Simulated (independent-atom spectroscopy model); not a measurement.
## Ion backscattering of Li₂TiMn₂NiO₈

Material: Li₂TiMn₂NiO₈, density 4.066 g/cm³ (from a DFT-relaxed cell). Simulated ion backscattering from a thin film (Rutherford cross sections with L'Ecuyer screening, mean atomic weights, no energy loss or resonances); ideal resolution, and atoms about as light as the ion give no peak.

Input settings:

```yaml
task: "rbs"
elements: ["Li", "Ti", "Mn", "Ni", "O"]
counts: [2, 1, 2, 1, 8]
density: 4.066   # g/cm^3
ion: "He"
ion_energy: 2.0   # MeV
scattering_angle: 160   # deg
```

Conditions: 2 MeV ⁴He ions, scattering angle 160°.

```csv
energy (keV),assignment,relative intensity,kinematic factor,cross section (b/sr)
155,Li,0.68,0.0773,0.00575
742,O,36.7,0.3708,0.0780
1445,Ti,38.6,0.7224,0.656
1507,Mn,100.0,0.7534,0.849
1534,Ni,62.8,0.7672,1.07
```
